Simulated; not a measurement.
BN:
```
CELL_PARAMETERS angstrom
      0.00000     1.80255     1.80255
      1.80255     0.00000     1.80255
      1.80255     1.80255     0.00000
ATOMIC_POSITIONS crystal
  B  0.00000 0.00000 0.00000
  N  0.25000 0.25000 0.25000
```

Tensor components refer to the Cartesian frame of this cell.

Q: Give the high-frequency dielectric tensor and the Born effective charge tensors of the independent atoms from DFPT, PBEsol in a plane-wave PAW code.

A: 
ε∞:
```
4.63  0.00  0.00
0.00  4.63  0.00
0.00  0.00  4.63
```
Z* of atom 1 (B), rows: field, columns: displacement, in e:
```
1.90  0.00  0.00
0.00  1.90  0.00
0.00  0.00  1.90
```
Z* of atom 2 (N), rows: field, columns: displacement, in e:
```
-1.90   0.00   0.00
 0.00  -1.90   0.00
 0.00   0.00  -1.90
```

Space group F-43m (zinc blende). Symmetry was held in the PBEsol relaxation.

Potentials: the earlier of the program's two PAW sets. The files were generated under PBE; for other functionals the program regenerates the frozen cores, and for LDA and PBEsol the local potential too.
